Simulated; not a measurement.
Li:
```yaml
crystal:
  lattice:
    - [2.95370, 0.00000, 0.00000]
    - [-1.47685, 2.55798, 0.00000]
    - [0.00000, 0.00000, 4.83551]
  atoms:
    - { symbol: Li, position: [0.33333, 0.66667, 0.25000] }
    - { symbol: Li, position: [0.66667, 0.33333, 0.75000] }
```

Relaxed with PBE+D3(BJ). Special points in fractions of this cell's reciprocal vectors: Γ (0.000, 0.000, 0.000); M (0.500, 0.000, 0.000); K (0.333, 0.333, 0.000); A (0.000, 0.000, 0.500); L (0.500, 0.000, 0.500); H (0.333, 0.333, 0.500).

List the band energies nearest the Fermi level at these points for DFT-PBE+D3(BJ) with PAW potentials.

In eV from the Fermi level; about four levels below and three above (degenerate sets whole), none deeper than 8.9 eV; … stands for higher levels left out; points with the same levels are listed once.

| k | below | above |
|---|---|---|
| Γ | -3.69 -0.06 | 3.25 13.44 13.44 |
| M | -0.10 | 1.17 5.00 6.21 |
| K | – | 1.36 2.42 2.42 |
| A | -2.54 -2.54 | 8.55 8.55 … |
| L | – | 0.71 0.71 3.85 3.85 |
| H | – | 2.30 2.30 2.92 2.92 |

Space group P6_3/mmc (hcp (Mg type)). The workflow started from a Materials Project entry (that database holds measured and hypothetical structures alike); the Crystallography Open Database files this formula in space group No. 194, but the cells were not matched. It is not the phase usual at ambient conditions (space group No. 229). The cell was relaxed with PBE+D3(BJ) under the symmetry of its start; whether a distortion lowers the energy is not shown. The pairwise dispersion correction was not fitted to metals.

Potentials: the later of the program's two PAW sets.
